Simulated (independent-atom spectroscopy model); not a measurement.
Simulated ion backscattering from a thin film (Rutherford cross sections with L'Ecuyer screening, mean atomic weights, no energy loss or resonances); ideal resolution, and atoms about as light as the ion give no peak. Conditions: 2 MeV ⁴He ions, scattering angle 150°.

Q: Which composition gives this spectrum?

| energy (keV) | relative intensity |
| --- | --- |
| 1530 | 100.0 |
| 1552 | 14.4 |
| 1811 | 75.8 |

In this model the signal per atom, relative to the largest, is 0.176 for the peak at 1530, 0.190 for the peak at 1552, 1.00 for the peak at 1811.

A. Sm₂Fe₁₃Co
B. Sm₂Fe₄Co₁₃
C. Sm₂Fe₁₅Co₂
D. SmFeCo

A: C. Assignments: 1530 Fe, 1552 Co, 1811 Sm. Intensity over signal per atom gives Fe 100.0/0.176 ≈ 570, Co 14.4/0.190 ≈ 76, Sm 75.8/1.00 ≈ 76, in the ratio 15 : 2 : 2.
